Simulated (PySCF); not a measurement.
## What different calculations give for F4Nb (SMILES [F][Nb]([F])([F])[F], multiplicity 2)

**Molecular properties.** Dipole moment: 0.00 D (CAM-B3LYP/def2-TZVPD, PySCF) [1]. Dipole moment: 0.00 D (PBE/def2-TZVPD, PySCF) [1]. Dipole moment: 0.00 D (PBE/def2-TZVPD, PySCF) [2]. Mean static polarisability: 38.8 bohr³ (CAM-B3LYP/def2-TZVPD, PySCF) [1]. Mean static polarisability: 44.0 bohr³ (PBE/def2-TZVPD, PySCF) [1]. Mean static polarisability: 43.5 bohr³ (PBE/def2-TZVPD, PySCF) [2].

[1] gas phase, geometry PBE-D3(BJ)/def2-SVP. [2] gas phase, geometry PBE0-D3(BJ)/def2-SVP.

Each value carries the errors of the level beside it; levels differ from row to row.
